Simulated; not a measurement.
Field gradients at the nuclei in NaLiBeF₄

The cell is a Materials Project structure (computed, not necessarily an observed phase), taken as it stands.

```
Na Li Be F
1.0
    10.95634    0.00000    0.00000
     0.00000    6.28477    0.00000
     0.00000    0.00000    4.67786
Na Li Be F
4 4 4 16
Direct
  0.27675 0.75000 0.02294
  0.72325 0.25000 0.97706
  0.22325 0.25000 0.52294
  0.77675 0.75000 0.47706
  0.50000 0.50000 0.50000
  0.00000 0.50000 0.00000
  0.50000 0.00000 0.50000
  0.00000 0.00000 0.00000
  0.08111 0.75000 0.59552
  0.91889 0.25000 0.40448
  0.41889 0.25000 0.09552
  0.58111 0.75000 0.90448
  0.14602 0.54899 0.72365
  0.85398 0.45101 0.27635
  0.35398 0.45101 0.22365
  0.85398 0.04899 0.27635
  0.64602 0.54899 0.77635
  0.14602 0.95101 0.72365
  0.64602 0.95101 0.77635
  0.35398 0.04899 0.22365
  0.45109 0.75000 0.75326
  0.54891 0.25000 0.24674
  0.04891 0.25000 0.25326
  0.95109 0.75000 0.74674
  0.07724 0.75000 0.26493
  0.92276 0.25000 0.73508
  0.42276 0.25000 0.76492
  0.57724 0.75000 0.23508
```

Sites (sets of like atoms) are named by element and the number of their first atom in this list.

Level of theory: DFT, PBE, plane waves and PAW, scalar-relativistic, 420 eV cutoff, Γ-centred 3×4×5 k-points, Fermi–Dirac smearing 0.02 eV.

C_Q = eQV_zz/h, which is 24.18 MHz for Q = 1 b and V_zz = 10²¹ V/m²; η = (V_xx − V_yy)/V_zz.

23Na: I = 3/2, Q = 104.0 mb; 7Li: I = 3/2, Q = -40.10 mb; ⁹Be: I = 3/2, Q = 52.88 mb. Nuclear quadrupole moments: year-2017 set (Pyykkö).

```tsv
site	atoms (order as listed)	first shell	V_xx, V_yy, V_zz (10²¹ V/m²)	η	C_Q (MHz)
Na	1, 2, 3, 4	6 F at 2.26–2.46 Å	-0.34, -0.40, 0.75	0.08	1.88
Li	5, 6, 7, 8	6 F at 2.04–2.17 Å	0.011, 0.038, -0.049	0.55	0.047
Be	9, 10, 11, 12	4 F at 1.55–1.59 Å	0.010, 0.12, -0.13	0.84	-0.165
F13	13, 14, 15, 16, 17, 18, …	1 Be at 1.57 Å; also 1 Li at 2.08 Å, 2 Na at 2.26–2.37 Å	-1.92, -3.30, 5.23	0.26	–
F21	21, 22, 23, 24	1 Be at 1.59 Å, 2 Li at 2.04 Å; also 1 Na at 2.29 Å	-2.22, -2.56, 4.78	0.07	–
F25	25, 26, 27, 28	1 Be at 1.55 Å; also 2 Li at 2.17 Å, 1 Na at 2.46 Å	-2.73, -2.85, 5.58	0.02	–
```

At F13 and F25 V_zz points along its bond to Be (within 3°) in each case. At F21 V_zz points along its shortest bond, to Be (within 4°).

F has no stable isotope with a ground-state quadrupole moment in the table, so no C_Q is given.

Hardware: 1 thread of Arm Neoverse V1 (aarch64; 8 cores open to the job, memory cap 2.5 GiB, no GPU), a shared host with a load of 0.5 a core. Wall time 66 s, CPU time 66 s, peak memory 0.83 GiB.
